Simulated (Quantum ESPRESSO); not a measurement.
Field gradients of RbH3O2 from PBE PAW (JTH datasets; density from pw.x of a modified build of Quantum ESPRESSO, gradients reconstructed from it by a script), 30 Ha, k-mesh 6×6×4 through Γ:

```yaml
crystal:
  lattice:
    - [2.11052, -5.43729, 0.00000]
    - [2.11052, 5.43729, 0.00000]
    - [0.00000, 0.00000, 5.93979]
  atoms:
    - { symbol: Rb, position: [0.15368, 0.84632, 0.26462] }
    - { symbol: Rb, position: [0.84632, 0.15368, 0.76462] }
    - { symbol: H, position: [0.51039, 0.48961, 0.02160] }
    - { symbol: H, position: [0.48961, 0.51039, 0.52160] }
    - { symbol: H, position: [0.08511, 0.30091, 0.29945] }
    - { symbol: H, position: [0.91489, 0.69909, 0.79945] }
    - { symbol: H, position: [0.69909, 0.91489, 0.29945] }
    - { symbol: H, position: [0.30091, 0.08511, 0.79945] }
    - { symbol: O, position: [0.15861, 0.84139, 0.75543] }
    - { symbol: O, position: [0.84139, 0.15861, 0.25543] }
    - { symbol: O, position: [0.53340, 0.46660, 0.86356] }
    - { symbol: O, position: [0.46660, 0.53340, 0.36356] }
```
The cell comes from the Materials Project (a computed structure). It is RbH3O2 in Cmc2₁; whether this form has been observed was not checked. Stability against distortions was not tested. Forces on the atoms reach 0.37 eV/Å at this level.

Vzz is the sum of three terms, each taken along its main axis: the smooth valence density, the ions (nucleus and frozen core) with the augmentation charges of all other spheres, and the all-electron minus smooth density in the atom's own sphere. The split hangs on the datasets.  Cores are frozen. Against all-electron runs on small test molecules, this scheme's |Vzz| missed by −3 to +1 % on H, −2 to +6 % on O. Rb had no test against all-electron runs. Where η passes 0.9 the sign of Vzz means little.

```tsv
site	smooth valence density	ions and other spheres	own sphere	Vzz (a.u.)
Rb (atoms 1, 2)	-0.017	0.022	…	…
H1 (atoms 3, 4)	-1.429	1.860	…	…
H2 (atoms 5, 6, 7, 8)	-1.627	1.856	…	…
O2 (atoms 11, 12)	0.079	0.230	…	…
```

**Question.** Fill in the missing entries.

**Answer.** 
- Rb (atoms 1, 2), own sphere: 0.152
- Rb (atoms 1, 2), Vzz (a.u.): 0.157
- H1 (atoms 3, 4), own sphere: -0.004
- H1 (atoms 3, 4), Vzz (a.u.): 0.428
- H2 (atoms 5, 6, 7, 8), own sphere: -0.005
- H2 (atoms 5, 6, 7, 8), Vzz (a.u.): 0.223
- O2 (atoms 11, 12), own sphere: 0.954
- O2 (atoms 11, 12), Vzz (a.u.): 1.263
